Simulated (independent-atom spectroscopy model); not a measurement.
Angle-resolved photoemission from 0.96 nm Cr on GaN

Simulated: angle-resolved photoelectron peak ratio of a uniform film on a substrate, with effective attenuation lengths from TPP-2M inelastic mean free paths (nominal band gaps) corrected for elastic scattering by the single-scattering albedo, Dirac-Hartree-Slater cross sections, magic-angle geometry in the dipole approximation. Angles are from the surface normal. Film Cr (6.42 g/cm³) on GaN (6.15 g/cm³), photon energy 1486.7 eV, peaks Cr 2p3/2 (film) and Ga 2p3/2 (substrate).

Attenuation lengths: 1.34 nm for the film peak in the film, 0.642 nm for the substrate peak in the film and 0.707 nm in the substrate.

The ratio is R = R∞·[1 − exp(−d/(L_f cos θ))]/exp(−d/(L_s cos θ)), with L_f and L_s the first two lengths and R∞ = 1.136 the ratio of the bulk signals, which holds the third.

```tsv
emission angle (°)	film/substrate ratio
0	2.59
10	2.68
20	2.98
30	3.60
40	4.86
45	6.00
50	7.82
55	11.0
```
